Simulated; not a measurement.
TlAt (CsCl-type structure)

The computed numbers are results of PBEsol, scalar-relativistic (no spin polarisation) in a plane-wave PAW code at 600 eV, 6×6×6 k-mesh, Gaussian smearing of 0.05 eV. The datasets are the program's generated set soft_2.

```cif
data_structure
_symmetry_space_group_name_H-M 'Pm-3m'
_symmetry_Int_Tables_number 221
_cell_length_a 4.2148
_cell_length_b 4.2148
_cell_length_c 4.2148
_cell_angle_alpha 90.000
_cell_angle_beta 90.000
_cell_angle_gamma 90.000
_cell_volume 74.88
loop_
_atom_site_label
_atom_site_type_symbol
_atom_site_symmetry_multiplicity
_atom_site_Wyckoff_symbol
_atom_site_fract_x
_atom_site_fract_y
_atom_site_fract_z
_atom_site_occupancy
Tl1 Tl 1 a 0.00000 0.00000 0.00000 1
At1 At 1 b 0.50000 0.50000 0.50000 1
```

The start was a prototype's sites filled with these elements, not a measured cell.

The cell above was scaled in volume, its shape and atoms being fixed by the lattice's symmetry. Energies are counted from the cell above.

The cell is relaxed to zero pressure at this level.

```tsv
V (Å³/atom)	ΔE (meV/atom)	P (GPa)	gap on the mesh (eV)
35.94	4.6	1.02	0.89
36.69	1.1	0.48	0.98
37.44	0.0	0.00	1.06
38.19	?	?	?
38.94	3.9	-0.79	1.15
```

(1) Fill in the withheld row.

(2) What do the points give for the equilibrium volume, the bulk modulus and its pressure derivative (third-order Birch–Murnaghan)?

Answers:

(1) ΔE (meV/atom): 1.0, P (GPa): -0.42, gap on the mesh (eV): 1.11.

(2) V0 = 37.44 Å³/atom, B0 = 23 GPa, B0′ = 5.3.

B0·V0 = 22.5 GPa × 37.44 Å³ = 5.26 eV/atom sets the scale: near the minimum ΔE ≈ ½ B0 V0 x², with x = V/V0 − 1, and a pressure of 0.23 GPa squeezes the volume by about 1 %. At the ends of the curve: x = −4.0 % predicts 4.2 meV/atom and the run gives 4.6; x = +4.0 % predicts 4.2 meV/atom and the run gives 3.9. Compression costs more and expansion less than the parabola says, since the crystal stiffens as it shrinks; B0′ measures that.

Semilocal functionals underestimate band gaps, commonly by a third or more. No spin–orbit coupling, a notable omission for heavy elements. The cutoff lies a little under the one recommended for one of the datasets.

Time and hardware: 5 of the runs behind this (PBEsol single point; inputs of 2 atoms) needed 1.8 to 7.6 s of wall time each (median 1.8 s), on 4 threads of Arm Neoverse N1. Launch command: `dft run input.yaml --threads 4 --pin off --max-ram 4096MiB --backend cpu --events-out ev --progress --plain --runs-dir out`. The hosts were shared with other jobs. The program was a development build.
